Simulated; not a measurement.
A relaxed cell of Al₃Ni₂Pt is given with its symmetry left out. The cell was found from a structure generator's guess, not taken from experiment.

Method: DFT PBE, scalar-relativistic, plane waves, PAW. Cutoff 420 eV, Γ-centred mesh, Gaussian smearing, no spin polarisation.

```cif
data_structure
_symmetry_space_group_name_H-M 'P 1'
_symmetry_Int_Tables_number 1
_cell_length_a 5.8944
_cell_length_b 5.8944
_cell_length_c 5.8944
_cell_angle_alpha 135.809
_cell_angle_beta 135.809
_cell_angle_gamma 64.276
_cell_volume 98.15
loop_
_atom_site_label
_atom_site_type_symbol
_atom_site_fract_x
_atom_site_fract_y
_atom_site_fract_z
_atom_site_occupancy
Al1 Al 0.66783 0.16783 0.50000 1
Al2 Al 0.16783 0.66783 0.50000 1
Al3 Al 0.00791 0.00791 0.00000 1
Ni1 Ni 0.42542 0.92542 0.50000 1
Ni2 Ni 0.92542 0.42542 0.50000 1
Pt1 Pt 0.28017 0.28017 0.00000 1
```

The zero of energy is the elements' standard structures at the same level; no fitted shifts are applied.

**Question.** What space group does it have?

**Answer.** I4mm (No. 107). Conventional cell: a = 4.434 Å, c = 9.982 Å. Around Al on a site of symmetry 2mm lie 1 Ni at 2.42 Å, 2 Pt at 2.48 Å, 1 Ni at 2.57 Å, 2 Al at 2.73 Å and 4 Al at 3.14 Å; Al on a site of symmetry 4mm has 4 Ni at 2.37 Å, 1 Pt at 2.72 Å and 4 Al at 2.73 Å; Ni has 3 Al at 2.37–2.42 Å, 1 Al at 2.57 Å and 2 Pt at 2.65 Å; Pt has 4 Al at 2.48 Å, 4 Ni at 2.65 Å and 1 Al at 2.72 Å.

**Question.** How far does it lie from the elements in energy?

**Answer.** −0.21 eV/atom. Whether it is stable depends on the other phases of the system, which aren't compared here.

**Question.** Is it a metal?

**Answer.** Yes, bands cross the Fermi level on the 12×12×12 mesh.

The last run used a 12×12×12 mesh for its 6-atom cell and Gaussian smearing of 0.10 eV. Spin–orbit coupling, which can matter for Pt, is left out. Trial moments died out on the coarse mesh, so the last step has no spin; another magnetic start might hold. Symmetry constrained the relaxation, so the result can be a saddle point.

Wall-clock times with 6 atoms in the input, where recorded: PBE single point, 8.3 s; PBE cell relaxation (2 runs), 48 to 92 s each. They ran on 4 threads of Intel Xeon Platinum 8488C (Sapphire Rapids). Launch command: `dft run input.yaml --threads 4 --pin off --max-ram 8192MiB --backend cpu --events-out ev --progress --plain --runs-dir out`. The times give a sense of scale, and aren't a controlled comparison. The hosts were shared, so the times are rough. The program was a development build.
